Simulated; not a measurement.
ZrO₂:
```xyz
12
Lattice="5.2566 0.0000 0.0000 0.0000 5.0500 0.0000 0.0000 0.0000 5.0703" Properties=species:S:1:pos:R:3 pbc="T T T"
Zr     5.0918     3.7006     3.8163
Zr     0.1648     1.3495     1.2812
Zr     2.4635     1.3495     3.8163
Zr     2.7931     3.7006     1.2812
O      3.3266     4.6963     4.5193
O      1.9300     0.3537     1.9841
O      0.6983     0.3537     4.5193
O      4.5583     4.6963     1.9841
O      4.0368     2.3322     5.0703
O      1.2198     2.7179     2.5351
O      1.4085     2.7179     5.0703
O      3.8481     2.3322     2.5351
```

Cartesian axes are those of the cell as given.

Q: Give the high-frequency dielectric tensor and the Born effective charge tensors of the independent atoms from DFPT, plane-wave PAW PBEsol.

A: 
ε∞:
```
5.42  0.00  0.00
0.00  5.73  0.00
0.00  0.00  5.43
```
Z* of atom 1 (Zr), rows: field, columns: displacement, in e:
```
 5.31   0.03   0.03
-0.38   5.71   0.17
-0.06   0.28   5.18
```
Z* of atom 5 (O), rows: field, columns: displacement, in e:
```
-2.57   1.07   0.32
 0.83  -3.08   0.77
 0.33   0.76  -2.58
```
Z* of atom 9 (O), rows: field, columns: displacement, in e:
```
-2.74   0.13  -0.26
 0.09  -2.63   0.28
-0.30   0.19  -2.59
```

Space group Pca2_1. Symmetry was held in the PBEsol relaxation. The run is not spin-polarised. Spin–orbit coupling is left out wherever it is not named.

Potentials: the later of the program's two PAW sets.
